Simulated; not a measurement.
Consider the following.

EuZnSi:
```
EuZnSi
1.0
    4.20549     0.00000     0.00000
   -2.10274     3.64206     0.00000
    0.00000     0.00000     8.62336
Eu Zn Si
2 2 2
Cartesian
  0.00000   0.00000   4.31168
  0.00000   0.00000   0.00000
  0.00000   2.42804   2.15584
  2.10274   1.21402   6.46752
  2.10274   1.21402   2.15584
  0.00000   2.42804   6.46752
```
The run is spin-polarised.

This is the r²SCAN-relaxed structure.

Q: All from r²SCAN in a plane-wave PAW code, unless another level is named. Give the magnetic order.

A: ferromagnetic.

Space group P6_3/mmc. The workflow started from a Materials Project entry (that database holds measured and hypothetical structures alike); the Crystallography Open Database files this formula in space group No. 194, but the cells were not matched. Its standing as an ambient phase is unchecked. The cell was relaxed with r²SCAN under the symmetry of its start; whether a distortion lowers the energy is not shown. Spin order of the final state: ferromagnetic, chosen from 4 collinear starts compared on coarse meshes (ties went to the first, and starts can fall back to one state), not a proven ground state. The 4f shell is in the valence, and the state reached may lie above the lowest one. Other orbital occupations within this spin state were not tried. No Hubbard U is applied. Scalar-relativistic: spin–orbit coupling is off unless named, which matters more the heavier the elements.

Potentials: the later of the program's two PAW sets.
